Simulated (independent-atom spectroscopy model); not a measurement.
**Microprobe k-ratios of Zn₂NCl**

Material: Zn₂NCl, density 4.441 g/cm³ (from a cell in the Crystallography Open Database). Simulated microprobe data: single-scattering Monte Carlo (8000 tracks, Dirac elastic cross sections, Joy-Luo stopping), k-ratios against notional pure-element standards, absorption on the way out, no fluorescence or Coster-Kronig feeding. H to Be give no line. Absorption of lines under 1 keV comes from tables that are poor there, so their k-ratios are uncertain by tens of per cent; lines near an edge of the matrix are ill-defined too.

Beam 20 keV at normal incidence, take-off angle 52.5°.

```csv
line,mass share (%),k-ratio,k / mass fraction,escaping fraction,mean depth (nm)
Zn Kα,72.6,0.691,0.95,0.99,460
N Kα,7.8,0.0162,0.21,0.08,710
Cl Kα,19.7,0.163,0.83,0.74,630
```

Run: 0.75 s of CPU time on 1 thread of Intel(R) Xeon(R) Processor @ 2.60GHz (shared host), peak memory 0.87 GiB. The time includes the standards where they had not yet been cached.
